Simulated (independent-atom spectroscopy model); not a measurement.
**Angle-resolved photoemission from 0.77 nm LiF on Si**

Model calculation of the angle-resolved photoelectron peak ratio of a uniform film on a substrate, with effective attenuation lengths from TPP-2M inelastic mean free paths (nominal band gaps) corrected for elastic scattering by the single-scattering albedo, Dirac-Hartree-Slater cross sections, magic-angle geometry in the dipole approximation. Angles are from the surface normal. Film LiF (2.46 g/cm³) on Si (2.33 g/cm³), photon energy 1486.7 eV, peaks F 1s (film) and Si 2s (substrate).

Attenuation lengths: 3.02 nm for the film peak in the film, 4.67 nm for the substrate peak in the film and 2.75 nm in the substrate.

The ratio is R = R∞·[1 − exp(−d/(L_f cos θ))]/exp(−d/(L_s cos θ)), with L_f and L_s the first two lengths and R∞ = 5.812 the ratio of the bulk signals, which holds the third.

```tsv
emission angle (°)	film/substrate ratio
0	1.54
10	1.57
20	1.65
30	1.79
40	2.04
45	2.22
50	2.46
55	2.78
```
